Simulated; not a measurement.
The relaxed structure here is a generated cell of ZnSnP2: the first start was made by placing the elements on the sites of a structure type, and the end was not matched to a known phase here, so it may be hypothetical.

The end point of a relaxation of ZnSnP$_{2}$. Calculation: PBEsol (plane waves to 420 eV, PAW, scalar-relativistic).

```xyz
8
Lattice="7.1542 0.0000 0.0000 0.0000 2.4997 5.3346 0.0000 -2.4997 5.3346" Properties=species:S:1:pos:R:3 pbc="T T T"
P      1.7886    -0.9821     6.4420
P      5.3657    -1.0220     7.2522
P      1.7886     1.0220     7.2522
P      5.3657     0.9821     6.4420
Zn     0.0000     0.0000     1.4142
Zn     3.5771     0.0000     1.4142
Sn     1.7886     0.1770     4.1262
Sn     5.3657    -0.1770     4.1262
```

Q: Determine the symmetry and give the standard cell with its independent sites.

A: Space group Ama2 (No. 40); a = 7.1542 Å, b = 4.9994 Å, c = 10.6693 Å, α = β = γ = 90.00°

```json
[
 {"atom": "P", "site": "4b", "symmetry": "m..", "x": "0.2500", "y": "0.3036", "z": "0.1038"},
 {"atom": "P", "site": "4b", "symmetry": "m..", "x": "0.2500", "y": "0.2044", "z": "0.6797"},
 {"atom": "Zn", "site": "4a", "symmetry": "..2", "x": "0.0000", "y": "0.0000", "z": "0.1325"},
 {"atom": "Sn", "site": "4b", "symmetry": "m..", "x": "0.2500", "y": "0.0354", "z": "0.3867"}
]
```

Q: Give the shortest distances between elements (the closest pairs, up to four, under 3.6 Å).

A: P–P 2.16 Å; P–Zn 2.37 Å; P–Sn 2.59 Å; Sn–Zn 3.25 Å.

The volume per atom is 23.85 Å³ and the band gap is no gap (metallic). The density of states at the Fermi level is about 0.26 states/eV/atom (0.05 eV Fermi–Dirac broadening, 7×10×10 k-mesh).

No spin polarisation in the result.

The run could not lose the symmetry of its start: the end is stationary, and may be a saddle point rather than a minimum.

It was reached from a disturbed copy of a Amm2 (No. 38) cell, against which it lies -0.02 eV/atom.
